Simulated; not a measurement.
ZnS in space group P3m1 (No. 156; Pearson symbol hP16), PBE in a plane-wave PAW code. The conduction-band minimum lies at Γ, with 1 equivalent valley. Second derivatives d²E/dk² of the lowest band at one valley (eV·Å²), along Cartesian directions:

| direction | d²E/dk² |
|---|---|
| [100] | 44.10 |
| [010] | 44.10 |
| [001] | 46.84 |
| [110] | 44.10 |
| [101] | 45.49 |
| [011] | 45.49 |

**Question.** Find the principal effective masses, the density-of-states mass and the conductivity mass.

**Answer.** Off-diagonal terms follow from H_xy = H[110] − (H_xx + H_yy)/2, and m*/mₑ = 7.620 eV·Å² over each eigenvalue: 0.16, 0.17, 0.17. One valley's DOS mass (m₁m₂m₃)^(1/3) = 0.17, conductivity mass 3/(Σ 1/mᵢ) = 0.17 mₑ.

**Question.** What effective density of states Nc follows at 300 K for parabolic valleys?

**Answer.** Nc = 2.509e19 × 1 × (0.17)^(3/2) ≈ 1.8e18 cm⁻³.

The first step of the workflow began from a Materials Project structure, measured or hypothetical; the Crystallography Open Database files this formula in space group No. 156, but the cells were not matched. It is not the phase usual at ambient conditions (space group No. 186, 216). The cell was relaxed with PBE under the symmetry of its start; its stability against distortions is not shown here.

Potentials: the later of the program's two PAW sets.

Edges and masses are those of Kohn–Sham bands, whose gap is no quasiparticle gap.
